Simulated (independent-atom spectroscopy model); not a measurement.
**X-ray reflectivity of Fe / B₄C / WS₂ / Si**

Simulated: specular X-ray reflectivity by Parratt recursion with Névot-Croce roughness and Henke factors; no beam divergence or background; θ is the grazing angle of incidence, not 2θ. Photon energy 17479.3 eV; layers from the top.

| layer | density (g/cm³) | thickness (nm) | roughness of its top (nm) |
| --- | --- | --- | --- |
| Fe | 6.8 | 22.9 | 0.6 |
| B₄C | 2.25 | 9.94 | 0.13 |
| WS₂ | 6.51 | 11.3 | 0.94 |
| Si | 2.33 | substrate | 0.1 |

| θ (°) | log₁₀ R |
| --- | --- |
| 0.06 | -0.01 |
| 0.07 | -0.01 |
| 0.08 | -0.02 |
| 0.09 | -0.02 |
| 0.1 | -0.02 |
| 0.11 | -0.02 |
| 0.12 | -0.03 |
| 0.13 | -0.04 |
| 0.14 | -0.05 |
| 0.15 | -0.05 |
| 0.16 | -0.08 |
| 0.17 | -0.14 |
| 0.18 | -0.56 |
| 0.19 | -1.10 |
| 0.2 | -0.89 |
| 0.21 | -1.16 |
| 0.22 | -1.06 |
| 0.23 | -1.27 |
| 0.24 | -2.12 |
| 0.25 | -2.03 |
| 0.26 | -1.79 |
| 0.27 | -1.90 |
| 0.28 | -1.64 |
| 0.29 | -1.46 |
| 0.3 | -1.59 |
| 0.31 | -2.19 |
| 0.32 | -2.53 |
| 0.33 | -1.89 |
| 0.34 | -1.78 |
| 0.35 | -1.98 |
| 0.36 | -2.37 |
| 0.37 | -2.56 |
| 0.38 | -2.68 |
| 0.39 | -3.44 |
| 0.4 | -3.39 |
| 0.41 | -2.56 |
| 0.42 | -2.40 |
| 0.43 | -2.58 |
| 0.44 | -3.00 |
| 0.45 | -2.97 |
| 0.46 | -2.79 |
| 0.47 | -3.00 |
| 0.48 | -3.74 |
| 0.49 | -3.13 |
| 0.5 | -2.66 |
| 0.51 | -2.58 |
| 0.52 | -2.77 |
| 0.53 | -3.25 |
| 0.54 | -3.82 |
| 0.55 | -3.86 |
| 0.56 | -4.47 |
| 0.57 | -4.16 |
| 0.58 | -3.28 |
| 0.59 | -3.00 |
| 0.6 | -3.02 |
| 0.61 | -3.34 |
| 0.62 | -4.14 |
| 0.63 | -4.49 |
| 0.64 | -4.12 |
| 0.65 | -4.65 |

The reflectivity stays below one half from 0.18° on. Away from its ends the grid shows 10 minima deeper than 0.02 in log₁₀ R, and log₁₀ R is -4.7 at 0.65°.
